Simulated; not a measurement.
A starting guess for AlV4C3:

```
CELL_PARAMETERS angstrom
      2.89122     0.00000     0.00000
     -1.44561     2.50387     0.00000
      0.00000     0.00000    22.29020
ATOMIC_POSITIONS crystal
  Al 0.33333 0.66667 0.25000
  Al 0.66667 0.33333 0.75000
  V  0.00000 0.00000 0.84277
  V  0.00000 0.00000 0.15723
  V  0.00000 0.00000 0.34277
  V  0.00000 0.00000 0.65723
  V  0.66667 0.33333 0.94482
  V  0.33333 0.66667 0.05518
  V  0.33333 0.66667 0.44482
  V  0.66667 0.33333 0.55518
  C  0.33333 0.66667 0.89130
  C  0.66667 0.33333 0.10870
  C  0.66667 0.33333 0.39130
  C  0.33333 0.66667 0.60870
  C  0.00000 0.00000 0.50000
  C  0.00000 0.00000 0.00000
```

Spin-polarised; directions of the starting spins, atom by atom: 0 0 ↑ ↑ ↑ ↑ ↑ ↑ ↑ ↑ 0 0 0 0 0 0.

Question: What pressure and largest force component does the unnamed program at the r²SCAN level (PAW) find here?

Answer: 5.8 GPa and 0.70 eV/Å.

Question: Cell and atoms are relaxed under the start's symmetry. What changes?

Answer: The volume grows by 3.0 % and the energy changes by -11 meV/atom; space group P6_3/mmc. Structure at the end of this first relaxation, on a coarse k-mesh:
```
CELL_PARAMETERS angstrom
      2.90544     0.00000     0.00000
     -1.45272     2.51619     0.00000
      0.00000     0.00000    22.73404
ATOMIC_POSITIONS crystal
  Al 0.33333 0.66667 0.25000
  Al 0.66667 0.33333 0.75000
  V  0.00000 0.00000 0.84563
  V  0.00000 0.00000 0.15437
  V  0.00000 0.00000 0.34563
  V  0.00000 0.00000 0.65437
  V  0.66667 0.33333 0.94572
  V  0.33333 0.66667 0.05428
  V  0.33333 0.66667 0.44572
  V  0.66667 0.33333 0.55428
  C  0.33333 0.66667 0.89226
  C  0.66667 0.33333 0.10774
  C  0.66667 0.33333 0.39226
  C  0.33333 0.66667 0.60774
  C  0.00000 0.00000 0.50000
  C  0.00000 0.00000 0.00000
```

The start of the workflow was typed in or built on a structure type; the Crystallography Open Database copy checked does not list it. Its standing as an ambient phase is unchecked. Symmetry was held in the r²SCAN relaxation; whether a distortion lowers the energy is not shown. The workflow began spin-polarised and lost its moments.

Potentials: the later of the program's two PAW sets.
